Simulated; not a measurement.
CuI in space group P-3m1 (No. 164; Cu on 2d, I on 2d) at seven volumes, the unnamed program at the LDA level (PAW), shape and atoms relaxed at each. One row is withheld.

```tsv
V (Å³/atom)	P (GPa)	gap on the k-mesh (eV)
22.192	3.81	1.60
22.924	?	?
23.655	0.92	1.58
24.387	0.00	1.56
25.118	-0.64	1.56
25.850	-1.01	1.55
26.582	-1.10	1.55
```

Fit the shown pressures and predict the withheld one.

P = (3/2)B₀(x^(7/2) − x^(5/2))[1 + (3/4)(B′ − 4)(x − 1)] with x = (V₀/V)^(2/3). Least squares on the six rows gives V₀ = 24.379 Å³/atom, B₀ = 24.1 GPa, B′ = 12.20. At V = 22.924, x = 1.0419 and P = 2.11 GPa. The run itself gave 2.18 GPa.

Do the same for the gap.

A parabola in y = ln(V/V₀) gives E_g = 1.57 + (-0.3)y + (1)y² eV; at y = -0.0615 that is 1.59 eV. The run gave 1.59 eV.

The workflow started from a Materials Project entry (that database holds measured and hypothetical structures alike); the Crystallography Open Database copy checked does not list it. It is not the phase usual at ambient conditions (space group No. 216). The LDA relaxation kept the symmetry of its start; phonons on a q-mesh show no instability. The run is not spin-polarised. A crystal of weakly bound layers computed without a dispersion correction: the cell and the soft elastic constants depend strongly on that. Scalar-relativistic: spin–orbit coupling is off unless named, which matters more the heavier the elements.

Potentials: the later of the program's two PAW sets.
